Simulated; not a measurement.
## Hypothetical Pd (diamond): energy over volume and axial ratio

hypothetical Pd (diamond), conventional cell a = 5.6853 Å, b = 5.6853 Å, c = 5.6853 Å, α = 90.00°, β = 90.00°, γ = 90.00°. The calculation uses the primitive cell of 2 atoms, to which meshes and values per cell refer.

The relaxed cell is deformed in two ways at once: its volume V is scaled, and at that volume it is stretched along z (the c axis of the conventional cell) so that c/a changes. Fractional atomic positions are held.

The numbers are results of PBEsol (plane waves to 420 eV, PAW, scalar-relativistic), not measurements. k mesh 14×14×14 (Γ-centred), Fermi-Dirac smearing 0.05 eV. E stands for the smeared free energy. Stress and pressure are positive under compression. With partly filled bands, the response to shear is sensitive to the k mesh, so small differences along c/a are uncertain. Pd is run without spin polarisation. Pd was placed on the diamond prototype; in this space group it isn't among the measured cells at hand, so it is a hypothetical phase, unless it forms under other conditions; the measured ambient cells at hand have space group No. 225. Pd was relaxed with its symmetry unable to fall. ΔE is measured from the relaxed starting cell.

ΔE (meV/atom), with V/V₀ across and (c/a)/(c/a)₀ down:

| (c/a)/(c/a)₀ \ V/V₀ | 0.960 | 0.973 | 0.987 | 1.000 | 1.013 | 1.027 | 1.040 |
|---|---|---|---|---|---|---|---|
| 0.920 | -6 | -11 | -14 | -14 | -12 | -8 | -2 |
| 0.947 | 3 | -2 | -5 | -6 | -5 | -1 | 4 |
| 0.973 | 9 | 3 | -1 | -2 | 0 | 3 | 8 |
| 1.000 | 10 | 5 | 1 | 0 | 1 | 4 | 9 |
| 1.027 | 9 | 3 | 0 | -1 | 0 | 3 | 8 |
| 1.053 | 4 | -2 | -5 | -6 | -4 | -1 | 4 |
| 1.080 | -5 | -10 | -12 | -12 | -11 | -7 | -1 |

σzz (GPa), with V/V₀ across and (c/a)/(c/a)₀ down:

```tsv
(c/a)/(c/a)₀ \ V/V₀	0.960	0.973	0.987	1.000	1.013	1.027	1.040
0.920	0.5	-0.7	-1.7	-2.7	-3.5	-4.3	-5.0
0.947	1.6	0.4	-0.7	-1.7	-2.7	-3.5	-4.3
0.973	2.8	1.5	0.3	-0.8	-1.8	-2.8	-3.6
1.000	3.8	2.4	1.2	0.0	-1.1	-2.1	-2.9
1.027	4.7	3.3	2.0	0.7	-0.4	-1.4	-2.4
1.053	5.5	4.0	2.6	1.3	0.1	-0.9	-1.9
1.080	6.1	4.5	3.1	1.7	0.5	-0.6	-1.6
```

What the scan shows:

| Item | Result |
|---|---|
| Shear modulus C′ = (C11 − C12)/2 (fit, atoms clamped) | -22 GPa |
| Lowest place on the grid | V/V₀ = 1.000, (c/a)/(c/a)₀ = 0.920 (-14 meV/atom) |
| Highest place on the grid | V/V₀ = 0.960, (c/a)/(c/a)₀ = 1.000 (10 meV/atom) |

The 49 points together took around 10 core-minutes (rough).

(A scan under strain: stresses follow from slopes of the energy per volume, elastic moduli from its curvatures.)
